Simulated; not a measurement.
Task: AlN (rock salt, Fm-3m) is relaxed with DFT-PBEsol with PAW potentials. What lattice parameters of the conventional cell result?

Result: a = 4.045 Å.

Task: Is it a metal or does it have a gap at this level?

Result: A gap of 4.55 eV, indirect.

This is a known high-pressure phase of the composition, computed here at zero pressure and temperature. Symmetry was held in the PBEsol relaxation; phonons on a q-mesh show no instability.

Potentials: the later of the program's two PAW sets.
